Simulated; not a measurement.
Input:

Input:
```yaml
crystal:
  lattice:
    - [0.0, 3.185037281, 3.185037281]
    - [3.185037281, 0.0, 3.185037281]
    - [3.185037281, 3.185037281, 0.0]
  atoms:
    - { symbol: Te, position: [0.0, 0.0, 0.0] }
    - { symbol: Sn, position: [0.5, 0.5, 0.5] }
kpoints:
  mp_grid: { grid: [8, 8, 8] }
hamiltonian:
  xc: r2scan
  pseudopotentials: { kind: paw }
scf:
  occupations: { method: gaussian, width: 0.01 }
relax:
  f_tol: 0.01
  max_steps: 60
  cell: { stress_tol: 0.008 }
output: { eigenvalues: true }
```

Output (shortened):

```
Pseudopotential: Te, paw, valence charge 16
Pseudopotential: Sn, paw, valence charge 14
Functional definition: r2SCAN
Crystal: 2 atoms, lattice volume = 64.621 Å³
Basis set: ecut = 500 eV, 1639 PW (Γ), exchange–correlation on 144×144×144 points (64 copies of the dense FFT grid, shifted against one another)
Bands: 19, of which v1, the nominal top of the filled ones, is band 15 counted from 1 (14 counted from 0)
Symmetry: 48 space group operations
Space group: Fm-3m (ITA 225), of the structure as read, at distance tolerance 4.0e-5 Å
k-points: 29 of 512
SCF iter   1: F=—  HF=-13033.975973 eV  |F-HF|=—  |Δ(HF+E_count)|=         —  Δρ=3.46e-3  dr2=5.54e-3  dr2_τ=5.75e-4  ethr=1.77e-3  ⟨swp⟩=6.5  Hψ=2970  notcnv=0
preconditioner: auto → none
SCF iter   2: F=—  HF=-13033.984078 eV  |F-HF|=—  |Δ(HF+E_count)|=   8.10e-3  Δρ=1.31e-3  dr2=8.27e-4  dr2_τ=3.11e-5  ethr=1.85e-5  ⟨swp⟩=2.9  Hψ=1273  notcnv=0
SCF iter   3: F=—  HF=-13033.984393 eV  |F-HF|=—  |Δ(HF+E_count)|=   3.16e-4  Δρ=4.27e-4  dr2=5.66e-5  dr2_τ=3.85e-6  ethr=2.76e-6  ⟨swp⟩=2.0  Hψ=1102  notcnv=0
SCF iter   4: F=—  HF=-13033.984406 eV  |F-HF|=—  |Δ(HF+E_count)|=   1.22e-5  Δρ=1.09e-4  dr2=2.90e-6  dr2_τ=9.41e-8  ethr=1.89e-7  ⟨swp⟩=2.0  Hψ=836  notcnv=0
SCF iter   5: F=—  HF=-13033.984408 eV  |F-HF|=—  |Δ(HF+E_count)|=   2.82e-6  Δρ=2.49e-5  dr2=9.40e-7  dr2_τ=3.03e-9  ethr=9.68e-9  ⟨swp⟩=2.0  Hψ=987  notcnv=0
SCF iter   6: F=-13033.984408 eV  HF=-13033.984408 eV  |F-HF|=2.14e-8  |Δ(HF+E_count)|=   3.26e-7  Δρ=7.38e-6  dr2=4.35e-8  dr2_τ=3.61e-10  ethr=3.33e-10  ⟨swp⟩=4.7  Hψ=2997  notcnv=0
SCF 1 converged in 6 iterations: F = -13033.984408 eV  dr2 = 4.35e-8
relax step   1: F+E_penalty+E_count = -13033.98440811 eV  Δ(F+E_penalty+E_count) = +0.000e0 eV  max|allowed force component| = 0.0 eV/Å  Δτ_max = 0.0000 Å  P = +0.088 GPa  Ω = 64.621 Å³  (6 SCF iters, dr2 threshold 1.00e-7 eV, accepted)
Crystal: 2 atoms, lattice volume = 64.788 Å³
iter 1 solved again at ethr=7.13e-8 eV; its pass at ethr=3.10e-3 eV (dr2=2.14e-5 eV) is discarded
SCF iter   1: F=—  HF=-13033.984338 eV  |F-HF|=—  |Δ(HF+E_count)|=         —  Δρ=1.03e-4  dr2=1.72e-5  dr2_τ=2.69e-5  ethr=7.13e-8  ⟨swp⟩=2.7  Hψ=3367  notcnv=0
preconditioner: auto → none
SCF iter   2: F=—  HF=-13033.984428 eV  |F-HF|=—  |Δ(HF+E_count)|=   9.01e-5  Δρ=5.30e-5  dr2=4.99e-6  dr2_τ=9.18e-8  ethr=5.75e-8  ⟨swp⟩=3.0  Hψ=1002  notcnv=0
SCF iter   3: F=—  HF=-13033.984427 eV  |F-HF|=—  |Δ(HF+E_count)|=   1.42e-6  Δρ=2.00e-5  dr2=4.51e-7  dr2_τ=3.83e-9  ethr=1.66e-8  ⟨swp⟩=2.0  Hψ=658  notcnv=0
SCF iter   4: F=—  HF=-13033.984427 eV  |F-HF|=—  |Δ(HF+E_count)|=   8.88e-8  Δρ=6.20e-6  dr2=5.92e-8  dr2_τ=1.53e-9  ethr=1.50e-9  ⟨swp⟩=2.0  Hψ=696  notcnv=0
SCF iter   5: F=-13033.984427 eV  HF=-13033.984427 eV  |F-HF|=8.83e-9  |Δ(HF+E_count)|=   9.64e-9  Δρ=2.97e-6  dr2=1.47e-8  dr2_τ=6.56e-11  ethr=6.44e-11  ⟨swp⟩=4.9  Hψ=1742  notcnv=0
SCF 2 converged in 5 iterations: F = -13033.984427 eV  dr2 = 1.47e-8
relax step   2: F+E_penalty+E_count = -13033.98442708 eV  Δ(F+E_penalty+E_count) = -1.897e-5 eV  max|allowed force component| = 0.0 eV/Å  Δτ_max = 0.0000 Å  P = -0.028 GPa  Ω = 64.788 Å³  energy of the carried Pulay correction = -1.187e-5 eV  (5 SCF iters, …
Crystal: 2 atoms, lattice volume = 64.748 Å³
iter 1 solved again at ethr=3.17e-9 eV; its pass at ethr=3.10e-3 eV (dr2=9.52e-7 eV) is discarded
SCF iter   1: F=—  HF=-13033.984428 eV  |F-HF|=—  |Δ(HF+E_count)|=         —  Δρ=2.10e-5  dr2=7.12e-7  dr2_τ=1.58e-6  ethr=3.17e-9  ⟨swp⟩=2.9  Hψ=3304  notcnv=0
preconditioner: auto → none
SCF iter   2: F=—  HF=-13033.984434 eV  |F-HF|=—  |Δ(HF+E_count)|=   5.60e-6  Δρ=1.25e-5  dr2=2.69e-7  dr2_τ=4.24e-9  ethr=2.37e-9  ⟨swp⟩=2.1  Hψ=836  notcnv=0
SCF iter   3: F=—  HF=-13033.984434 eV  |F-HF|=—  |Δ(HF+E_count)|=   6.88e-8  Δρ=5.36e-6  dr2=3.23e-8  dr2_τ=2.38e-10  ethr=8.95e-10  ⟨swp⟩=2.0  Hψ=656  notcnv=0
SCF iter   4: F=—  HF=-13033.984434 eV  |F-HF|=—  |Δ(HF+E_count)|=   6.69e-9  Δρ=1.83e-6  dr2=5.38e-9  dr2_τ=1.24e-10  ethr=1.08e-10  ⟨swp⟩=2.0  Hψ=696  notcnv=0
SCF iter   5: F=-13033.984434 eV  HF=-13033.984434 eV  |F-HF|=9.06e-10  |Δ(HF+E_count)|=   1.03e-9  Δρ=9.30e-7  dr2=1.47e-9  dr2_τ=5.81e-12  ethr=6.50e-12  ⟨swp⟩=4.7  Hψ=1708  notcnv=0
SCF 3 converged in 5 iterations: F = -13033.984434 eV  dr2 = 1.47e-9
relax step   3: F+E_penalty+E_count = -13033.98443356 eV  Δ(F+E_penalty+E_count) = -6.484e-6 eV  max|allowed force component| = 0.0 eV/Å  Δτ_max = 0.0000 Å  P =  0.000 GPa  Ω = 64.748 Å³  energy of the carried Pulay correction = -9.006e-6 eV  (5 SCF iters, …
Crystal: 2 atoms, lattice volume = 64.748 Å³
iter 1 solved again at ethr=1.64e-7 eV; its pass at ethr=3.10e-3 eV (dr2=4.93e-5 eV) is discarded
SCF iter   1: F=—  HF=-13033.984440 eV  |F-HF|=—  |Δ(HF+E_count)|=         —  Δρ=1.25e-6  dr2=1.98e-9  dr2_τ=4.39e-10  ethr=1.64e-7  ⟨swp⟩=3.1  Hψ=4516  notcnv=0
preconditioner: auto → none
SCF iter   2: F=—  HF=-13033.984440 eV  |F-HF|=—  |Δ(HF+E_count)|=   5.16e-7  Δρ=5.77e-7  dr2=2.13e-10  dr2_τ=2.85e-11  ethr=6.59e-12  ⟨swp⟩=3.7  Hψ=1407  notcnv=0
SCF iter   3: F=—  HF=-13033.984440 eV  |F-HF|=—  |Δ(HF+E_count)|=  1.09e-11  Δρ=3.35e-7  dr2=1.91e-11  dr2_τ=2.61e-12  ethr=7.09e-13 (applied; sched 1.00e-12)  ⟨swp⟩=2.4  Hψ=963  notcnv=0
SCF iter   4: F=—  HF=-13033.984440 eV  |F-HF|=—  |Δ(HF+E_count)|=  2.91e-11  Δρ=5.38e-8  dr2=8.02e-13  dr2_τ=9.03e-13  ethr=6.36e-14 (applied; sched 1.00e-12)  ⟨swp⟩=2.0  Hψ=986  notcnv=0
SCF iter   5: F=-13033.984440 eV  HF=-13033.984440 eV  |F-HF|=5.46e-12  |Δ(HF+E_count)|=    0.00e0  Δρ=1.34e-8  dr2=1.35e-13  dr2_τ=2.57e-14  ethr=1.00e-12  ⟨swp⟩=5.0  Hψ=1960  notcnv=0
SCF 4 converged in 5 iterations: F = -13033.984440 eV  dr2 = 1.35e-13
relax step   4: F+E_penalty+E_count = -13033.98444008 eV  Δ(F+E_penalty+E_count) = -6.512e-6 eV  max|allowed force component| = 0.0 eV/Å  Δτ_max = 0.0000 Å  P =  0.000 GPa  Ω = 64.748 Å³  stress off target by 2.74e-4 GPa  SCF on the basis re-selected at this …
basis re-selected at this cell: Δ(F+E_penalty+E_count) = -6.512e-6 eV, ΔP = +0.000 GPa vs the last step
the relaxation is at rest under the 48 symmetry operations that the run kept from its start: a minimum is not shown …
SCF converged after 5 iterations
Stability not checked: this state was not tested for a lower state beside it, because too few of the mixer's solves of this state at the end of the SCF gave a …
Free energy (F): -13033.984440 eV
Harris-Foulkes:  -13033.984440 eV  (|F-HF|=5.46e-12)
Internal energy: -13033.984440 eV  (E = F + TS)
E sigma→0 (E₀):  -13033.984440 eV
Fermi energy:    9.295686 eV
--- Per-component energies (eV) ---
  E_band       = -388.226379
  E_kinetic    = 364.772046
  E_local      = -2205.839109  (includes V_loc(G=0)·N_el)
  E_nonlocal   = -343.695025
  E_hartree    = 1374.653808
  E_xc         = -490.641822
  E_vxc        = -216.683166  (∫ρ·V_xc dr)
  E_paw        = -8842.059258  (= ΣΔE_a)
  E_vpaw       = -749.467913  (= ΣTr[D̂ρ^β])
  E_aug_tail   = -0.000036  (compensation charges beyond the density's cutoff)
  E_vtau       = 13.379207  (kinetic-family band-sum trace: ∫τ·v_τ [+ j·A + Jᵃ·Aᵃ] dr)
  E_ewald      = -2892.195220
  E_core_change = 1.020175  (= ΣΔE_core)
  E_smearing   =  0.000000  (= −TS)
  E_closure    = 0.000000  (closes the sum)
  Σ components = -13033.984440   (vs F -13033.984440, Δ=0.00e0)
  [band-id]    e_kinetic+e_local+e_nonlocal+2·e_hartree+e_vxc+e_vpaw+e_augmentation_tail+e_vtau = -388.226380   (vs E_band -388.226379, Δ=-1.38e-6)
--- Forces (eV/Å), atoms counted from 1 ---
  atom   1  Te     0.00000000     0.00000000     0.00000000
  atom   2  Sn     0.00000000     0.00000000     0.00000000
  max |Σ_I F_I| component: 0.0 eV/Å
--- Stress (GPa, compression-positive) ---
       -0.000274       0.000000       0.000000
        0.000000      -0.000274       0.000000
        0.000000       0.000000      -0.000274
  P = ⅓ Tr σ = -0.0003 GPa (-0.003 kbar)
--- Band table (eV; the first three rows and the last of 29) ---
  k-point 0: bands = ["-28.7841", "-28.7841", "-28.7787", "-28.7787", "-28.7787", "-13.5872", "-13.5872", "-13.5844", "-13.5844", "-13.5844", "-4.0099", "4.3496", "6.8378", "6.8378", "6.8378", "12.5863", "12.5863", "12.5863", "14.2778"]
  k-point 1: bands = ["-28.7841", "-28.7841", "-28.7787", "-28.7786", "-28.7786", "-13.5880", "-13.5880", "-13.5842", "-13.5836", "-13.5836", "-3.8778", "3.6042", "6.8653", "6.8653", "7.3872", "11.9019", "11.9019", "11.9762", "14.2208"]
  k-point 2: bands = ["-28.7840", "-28.7840", "-28.7786", "-28.7784", "-28.7784", "-13.5901", "-13.5901", "-13.5837", "-13.5814", "-13.5814", "-3.5072", "2.2911", "6.9583", "6.9583", "8.1606", "10.7838", "10.7838", "10.9258", "14.6486"]
  k-point 28: bands = ["-28.7843", "-28.7837", "-28.7783", "-28.7783", "-28.7775", "-13.5994", "-13.5882", "-13.5815", "-13.5815", "-13.5749", "-2.3539", "1.5792", "4.2353", "4.2353", "8.1997", "10.0697", "14.0428", "14.0428", "15.4099"]
--- Relaxed structure (3 steps of the walk, 3 accepted, 1 SCFs on fresh bases) ---
  F+E_penalty+E_count = -13033.98444008 eV   max|allowed force component| = 0.0 eV/Å   (the final SCF, on the basis selected at the relaxed cell)
  cell:  # Å, volume = 64.7480 Å³
    - [0.0, 3.187122970828801, 3.187122970828801]
    - [3.187122970828801, 0.0, 3.187122970828801]
    - [3.187122970828801, 3.187122970828801, 0.0]
  atoms:
    - { symbol: Te, position: [0.0, 0.0, 0.0] }
    - { symbol: Sn, position: [0.5, 0.5, 0.5] }
```

Cost: very roughly 22 core-seconds on shared cores.

The cell was relaxed with r²SCAN under the symmetry of its start. Spin–orbit coupling is left out wherever it is not named.

Potentials: the later of the program's two PAW sets.

The program is a plane-wave DFT code.
